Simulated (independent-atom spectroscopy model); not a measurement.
## Microprobe k-ratios of CuB₂Pb₂O₆

Material: CuB₂Pb₂O₆, density 6.85 g/cm³ (from a DFT-relaxed cell). k-ratios are calculated against notional pure-element standards by Monte Carlo with 8000 tracks; absorption is included, secondary fluorescence is not, and H to Be give no line. Absorption of lines under 1 keV comes from tables that are poor there, so their k-ratios are uncertain by tens of per cent; lines near an edge of the matrix are ill-defined too.

Beam 15 keV at normal incidence, take-off angle 52.5°.

```
 line  mass share (%)  k-ratio  k / mass fraction  escaping fraction  mean depth (nm)
Cu Kα            10.7    0.117               1.10               0.98              170
 B Kα             3.6   0.0337               0.93               0.23              290
Pb Mα            69.6    0.606               0.87               0.84              250
 O Kα            16.1   0.0761               0.47               0.25              280
```

Run: 0.47 s of CPU time on 1 thread of Intel(R) Xeon(R) Processor @ 2.60GHz (shared host), peak memory 0.87 GiB. The time includes the standards where they had not yet been cached.
